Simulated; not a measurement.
A run. Input:

Input:
```yaml
crystal:
  lattice:
    - [4.4309170005, 0.0, 0.0]
    - [0.0, 4.4309170005, 0.0]
    - [0.0, 0.0, 4.4309170005]
  atoms:
    - { symbol: Co, position: [0.8547460498, 0.6452539502, 0.3547460498] }
    - { symbol: Co, position: [0.6452539502, 0.3547460498, 0.8547460498] }
    - { symbol: Co, position: [0.3547460498, 0.8547460498, 0.6452539502] }
    - { symbol: Co, position: [0.1452539502, 0.1452539502, 0.1452539502] }
    - { symbol: Si, position: [0.1567651081, 0.3432348919, 0.6567651081] }
    - { symbol: Si, position: [0.3432348919, 0.6567651081, 0.1567651081] }
    - { symbol: Si, position: [0.6567651081, 0.1567651081, 0.3432348919] }
    - { symbol: Si, position: [0.8432348919, 0.8432348919, 0.8432348919] }
kpoints:
  mp_grid: { grid: [9, 9, 9] }
  band_path:
    path:
      - [[0.0, 0.0, 0.0], [0.0, 0.5, 0.0], [0.5, 0.5, 0.0], [0.0, 0.0, 0.0], [0.5, 0.5, 0.5], [0.0, 0.5, 0.0]]  # Γ-X-M-Γ-R-X
      - [[0.5, 0.5, 0.5], [0.5, 0.5, 0.0], [0.5, 0.0, 0.0]]  # R-M-X_1
    npoints: 16
basis: { xc_grid: 2 }
hamiltonian:
  xc: pbe
  pseudopotentials: { paw: { folder: ./paw }, kind: paw }
scf:
  n_extra_bands: 16
  convergence: { dr2_threshold: 0.0000000001 }
  occupations: { method: gaussian, width: 0.05 }
checkpoint: { write: metal.run }
output:
  forces: true
  stress: true
  eigenvalues: true
  cutoff_correction: 700 eV
  dos:
    e_range: [-15.0, 12.0]
    de: 0.05
    nscf_kmesh: { grid: [14, 14, 14] }
    projected: { site_lists: { cell: [Co, Si] } }
```

Output (shortened):

```
Pseudopotential: Co, paw, valence charge 17
Pseudopotential: Si, paw, valence charge 4
Functional definition: PBE
Crystal: 8 atoms, lattice volume = 86.992 Å³
Basis set: ecut = 420 eV, 1743 PW (Γ), exchange–correlation on 60×60×60 points (8 copies of the dense FFT grid, shifted against one another)
Bands: 58, of which v1, the nominal top of the filled ones, is band 42 counted from 1 (41 counted from 0)
Symmetry: 12 space group operations
Space group: P213 (ITA 198), of the structure as read, at distance tolerance 4.4e-5 Å
k-points: 45 of 729 (time reversal used)
SCF iter   1: F=—  HF=-23054.348476 eV  |F-HF|=—  |Δ(HF+E_count)|=         —  Δρ=1.13e-1  dr2=1.10e1  ethr=3.10e-3  ⟨swp⟩=5.9  Hψ=10166  notcnv=0  defer=66
preconditioner: auto → Kerker (q_TF=auto, 2.712 Å⁻¹)
SCF iter   2: F=—  HF=-23053.497621 eV  |F-HF|=—  |Δ(HF+E_count)|=   8.51e-1  Δρ=5.77e-2  dr2=3.63e0  ethr=3.10e-3  ⟨swp⟩=2.0  Hψ=3321  notcnv=0  defer=410
SCF iter   3: F=—  HF=-23052.734312 eV  |F-HF|=—  |Δ(HF+E_count)|=   7.63e-1  Δρ=1.38e-2  dr2=2.26e-1  ethr=3.10e-3  ⟨swp⟩=2.0  Hψ=3680  notcnv=0  defer=410
SCF iter   4: F=—  HF=-23052.708354 eV  |F-HF|=—  |Δ(HF+E_count)|=   2.60e-2  Δρ=5.79e-3  dr2=1.60e-2  ethr=2.69e-4  ⟨swp⟩=2.1  Hψ=3331  notcnv=0  defer=410
SCF iter   5: F=—  HF=-23052.708092 eV  |F-HF|=—  |Δ(HF+E_count)|=   2.62e-4  Δρ=1.60e-3  dr2=2.79e-3  ethr=1.90e-5  ⟨swp⟩=2.4  Hψ=3081  notcnv=0  defer=410
SCF iter   6: F=—  HF=-23052.707518 eV  |F-HF|=—  |Δ(HF+E_count)|=   5.74e-4  Δρ=2.79e-4  dr2=9.36e-5  ethr=3.32e-6  ⟨swp⟩=2.2  Hψ=2855  notcnv=0  defer=410
SCF iter   7: F=—  HF=-23052.707736 eV  |F-HF|=—  |Δ(HF+E_count)|=   2.18e-4  Δρ=4.37e-5  dr2=1.26e-6  ethr=1.11e-7  ⟨swp⟩=2.2  Hψ=3316  notcnv=0  defer=410
SCF iter   8: F=—  HF=-23052.707749 eV  |F-HF|=—  |Δ(HF+E_count)|=   1.31e-5  Δρ=1.14e-5  dr2=6.50e-8  ethr=1.50e-9  ⟨swp⟩=2.0  Hψ=3421  notcnv=0  defer=410
SCF iter  11: F=-23052.707749 eV  HF=-23052.707749 eV  |F-HF|=0.00e0  |Δ(HF+E_count)|=  3.64e-11  Δρ=6.24e-8  dr2=1.82e-12  ethr=1.00e-12  ⟨swp⟩=10.8  Hψ=13135  notcnv=0
SCF 1 converged in 11 iterations: F = -23052.707749 eV  dr2 = 1.82e-12
NSCF: frozen V_eff on 114 k-points
NSCF: frozen V_eff on 176 k-points
SCF converged after 11 iterations
Free energy (F): -23052.707749 eV
Harris-Foulkes:  -23052.707749 eV  (|F-HF|=0.00e0)
Internal energy: -23052.706052 eV  (E = F + TS)
E sigma→0 (E₀):  -23052.706900 eV
Entropy (-TS):   -0.001697 eV (-0.212 meV/atom)
Estimated correction to a cutoff of 700 eV: -0.016203 eV
Fermi energy:    16.658898 eV
--- Per-component energies (eV) ---
  E_band       = -947.528654
  E_kinetic    = 1366.822838
  E_local      = -13481.732844  (includes V_loc(G=0)·N_el)
  E_nonlocal   = 1839.340612
  E_hartree    = 6136.655065
  E_xc         = -607.053867
  E_vxc        = -682.841463  (∫ρ·V_xc dr)
  E_paw        = -8351.829508  (= ΣΔE_a)
  E_vpaw       = -2262.427839  (= ΣTr[D̂ρ^β])
  E_aug_tail   = 0.000060  (compensation charges beyond the density's cutoff)
  E_ewald      = -9954.908408
  E_smearing   = -0.001697  (= −TS)
  E_closure    =  0.000000  (closes the sum)
  Σ components = -23052.707749   (vs F -23052.707749, Δ=0.00e0)
  [band-id]    e_kinetic+e_local+e_nonlocal+2·e_hartree+e_vxc+e_vpaw+e_augmentation_tail = -947.528505   (vs E_band -947.528654, Δ=1.49e-4)
--- Forces (eV/Å), atoms counted from 1 ---
  atom   1  Co     0.00743253    -0.00743253     0.00743253
  atom   2  Co    -0.00743253     0.00743253     0.00743253
  atom   3  Co     0.00743253     0.00743253    -0.00743253
  atom   4  Co    -0.00743253    -0.00743253    -0.00743253
  atom   5  Si     0.00277910    -0.00277910     0.00277910
  atom   6  Si    -0.00277910     0.00277910     0.00277910
  atom   7  Si     0.00277910     0.00277910    -0.00277910
  atom   8  Si    -0.00277910    -0.00277910    -0.00277910
  max |Σ_I F_I| component: 1.21e-16 eV/Å
--- Stress (GPa, compression-positive) ---
       -0.025594       0.000000       0.000000
        0.000000      -0.025594       0.000000
        0.000000       0.000000      -0.025594
  P = ⅓ Tr σ = -0.0256 GPa (-0.256 kbar)
--- Band table (eV; the first three rows and the last of 45) ---
  k-point 0: bands = ["-78.1482", "-78.1368", "-78.1368", "-78.1368", "-41.5310", "-41.5310", "-41.5310", "-41.4899", "-41.4622", "-41.4622", "-41.4622", "-41.4257", "-41.4257", "-41.4104", "-41.4104", "-41.4104", "2.9674", "8.4686", "8.4686", "8.4686", …
  k-point 1: bands = ["-78.1480", "-78.1379", "-78.1367", "-78.1360", "-41.5344", "-41.5314", "-41.5265", "-41.4908", "-41.4675", "-41.4633", "-41.4556", "-41.4255", "-41.4245", "-41.4117", "-41.4113", "-41.4097", "3.0595", "7.7750", "8.5274", "8.9820", …
  k-point 2: bands = ["-78.1472", "-78.1394", "-78.1365", "-78.1355", "-41.5365", "-41.5326", "-41.5211", "-41.4935", "-41.4713", "-41.4661", "-41.4482", "-41.4248", "-41.4216", "-41.4138", "-41.4134", "-41.4096", "3.3338", "6.9187", "8.7004", "9.3965", …
  k-point 44: bands = ["-78.1406", "-78.1404", "-78.1389", "-78.1387", "-41.5269", "-41.5263", "-41.5220", "-41.5212", "-41.4590", "-41.4580", "-41.4513", "-41.4502", "-41.4114", "-41.4110", "-41.4083", "-41.4079", "6.7323", "6.9454", "7.3877", "7.5749", …
```

Cost: very roughly 2.9 core-minutes on shared cores.

Space group P2_13. The PBE relaxation kept the symmetry of its start. The run is not spin-polarised.

Potentials: the earlier of the program's two PAW sets.

The program is a plane-wave DFT code.
